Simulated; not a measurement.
NaI (rock salt, Fm-3m) at seven volumes, PBE in a plane-wave PAW code, scaled uniformly. One row is withheld.

| V (Å³/atom) | P (GPa) | gap on the k-mesh (eV) |
|---|---|---|
| 31.644 | 1.79 | 3.84 |
| 32.687 | ? | ? |
| 33.731 | 0.50 | 3.66 |
| 34.774 | 0.01 | 3.58 |
| 35.817 | -0.41 | 3.50 |
| 36.860 | -0.76 | 3.44 |
| 37.903 | -1.06 | 3.37 |

Task: Fit the shown pressures and predict the withheld one.

Result: P = (3/2)B₀(x^(7/2) − x^(5/2))[1 + (3/4)(B′ − 4)(x − 1)] with x = (V₀/V)^(2/3). Least squares on the six rows gives V₀ = 34.792 Å³/atom, B₀ = 15.1 GPa, B′ = 4.69. At V = 32.687, x = 1.0425 and P = 1.09 GPa. The run itself gave 1.09 GPa.

Task: Do the same for the gap.

Result: A parabola in y = ln(V/V₀) gives E_g = 3.58 + (-2.6)y + (2)y² eV; at y = -0.0624 that is 3.75 eV. The run gave 3.74 eV.

The PBE relaxation kept the symmetry of its start. Scalar-relativistic: spin–orbit coupling is off unless named, which matters more the heavier the elements.

Potentials: the later of the program's two PAW sets.
